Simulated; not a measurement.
# How far is this AlCo from the hull?

All numbers below come from DFT PBE, scalar-relativistic, plane waves, PAW. Settings: cutoff 420 eV, Γ-centred meshes spaced at most about 0.3 Å⁻¹, and about 0.25 Å⁻¹ or finer for metals (2π included), Gaussian smearing. Spin is collinear in cells that carry moments; the others ran without spin or lost their moments.

Energies over the elements count from the elements' standard structures at the same level, with no fitted energy shifts.

These are static total energies at zero pressure. The magnetic state reached may not be the lowest.

The competitors are the elements and 6 reference phases of this chemical system (from databases or known types: Al3Co, Al5Co2, Al9Co2, AlCo, AlCo3, AlCo4), relaxed at the same level; some compounds that the Crystallography Open Database lists (Al13Co4) aren't among them, so the margin is a lower bound.

The candidate was reached from: random cell.

```yaml
crystal:
  lattice:
    - [-1.84794, 1.84794, 5.86759]
    - [1.84794, -1.84794, 5.86759]
    - [1.84794, 1.84794, -5.86759]
  atoms:
    - { symbol: Al, position: [0.41114, 0.91114, 0.50000] }
    - { symbol: Al, position: [0.91114, 0.41114, 0.50000] }
    - { symbol: Al, position: [0.59407, 0.59407, 0.00000] }
    - { symbol: Co, position: [0.04786, 0.04786, 0.00000] }
    - { symbol: Co, position: [0.78769, 0.78769, 0.00000] }
    - { symbol: Co, position: [0.24809, 0.24809, 0.00000] }
```

Q: Is it stable, and against what?

A: Not the lowest form: another structure of the same formula lies lower. Its formation energy is -0.016 eV/atom. The lowest competing phase at this composition is this:

```
phase      space group             source  share of atoms  ΔE_f (eV/atom)
 AlCo  Pm-3m (No. 221)  Materials Project          1.0000          -0.592
```

The candidate lies 0.58 eV/atom above this phase. Its margin to the true hull is at least that. The candidate matches no cell in the subsets of the Crystallography Open Database and the Materials Project at hand. A phase this far over the hull is unlikely to be made. It carries parallel moments up to 0.8 μB.
